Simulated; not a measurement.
Relaxed YN (rock salt):

```
CELL_PARAMETERS angstrom
      0.00000     4.89567     4.89567
      2.44784     0.00000     2.44784
      2.44784     2.44784     0.00000
ATOMIC_POSITIONS crystal
  N  0.00000 0.00000 0.00000
  N  0.50000 0.00000 0.00000
  Y  0.25000 0.50000 0.50000
  Y  0.75000 0.50000 0.50000
```

A phonon eigenvector at L = (0.5, 0.0, 0.0) is frozen into this cell: atom i moves by Q times the vector below, so Q is the largest atomic displacement, in Å. The cell is held. It is one choice among 2 degenerate patterns. (q is in reciprocal vectors of the primitive cell; the cell shown is doubled to hold the pattern.)

```tsv
atom	x	y	z
Y3	-0.285	0.520	-0.805
Y4	0.285	-0.520	0.805
```

Atoms not listed stay in place.

Level of theory: r2SCAN (plane waves to 500 eV, PAW, scalar-relativistic). k mesh 6×12×12 (Γ-centred), Fermi-Dirac smearing 0.05 eV. E stands for the smeared free energy. YN is run without spin polarisation. YN was relaxed with its symmetry unable to fall. The zero of ΔE is the undisplaced structure.

Task: Estimate the ΔE (eV/cell) for Q (Å) = -0.100, -0.050, 0.033, 0.050, 0.083.

Result: 
```
Q (Å)   ΔE (eV/cell)
------  ------------
-0.100        0.0616
-0.050        0.0154
0.033         0.0068
0.050         0.0154
0.083         0.0428
```

(For displaced atoms, the force is minus the slope of the energy, and its curvature is a force constant, which sets phonon frequencies.)
